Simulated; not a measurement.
NaF:
```xyz
2
Lattice="0.0000 2.3505 2.3505 2.3505 0.0000 2.3505 2.3505 2.3505 0.0000" Properties=species:S:1:pos:R:3 pbc="T T T"
Na     0.0000     0.0000     0.0000
F      2.3505     2.3505     2.3505
```

Relaxed with PBE.

Task: Give charges and volumes of the independent atoms from Bader basins, plane-wave PAW PBE.

Result: 

```
atom  Bader charge (e)  Bader volume (Å³)
----  ----------------  -----------------
Na1              +0.88                8.3
F2               -0.88               17.6
```

Space group Fm-3m (rock salt). The PBE relaxation kept the symmetry of its start; phonons on a q-mesh show no instability.

Potentials: the later of the program's two PAW sets.
